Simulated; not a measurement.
## CsCl: strain energy, fitted

CsCl, Fm-3m, a = 6.898 Å. This isn't the usual stable structure of the compound. The program: PBEsol, PAW, 420 eV, Γ-centred 6×6×4 mesh on 4 atoms, Gaussian smearing 0.02 eV; no spin polarisation. Series: uniaxial strain along a, with b, c and atoms relaxed; x is the strain in per cent. The axes a, b, c are those of the computed cell (4.878, 4.878, 6.898 Å), along [1 1 0], [-1 1 0], [0 0 1] of the cell named above. y is the free energy over the unstrained cell, V0 = 41.031 Å³/atom.

| x (%) | y (meV/atom) |
| --- | --- |
| -6.0 | ? |
| -4.0 | 2.55 |
| -2.0 | 0.63 |
| 0.0 | 0.00 |
| 2.0 | 0.64 |
| 4.0 | 2.56 |
| 6.0 | 5.76 |

Fit y = c2 x² + c3 x³ to the other rows, turn c2 into a modulus, and predict the missing energy.

Least squares on the rows shown. y = 0.1596 x² + 7.078×10⁻⁵ x³. In eV per unit strain² c2 is 1.596; this is Young's modulus along the axis (E = ½ Y V0 ε²): 2 × 1.596 × 160.2 / (41.031) = 12.5 GPa. At x = -6.0 the fit asked for gives 5.73 meV/atom. The run gave 5.78 meV/atom, so the fit is 0.05 meV/atom too low, a small miss on the scale of the series.

Run times: 14 of the runs behind this (inputs of 4 atoms) took 6.9 to 26 s of wall time each (median 17 s), on one thread (processor not recorded). Of these: PBEsol single point, 6.9 s; PBEsol cell relaxation (6 runs), 18 to 26 s each. This isn't a like-for-like benchmark. The program was a development build.
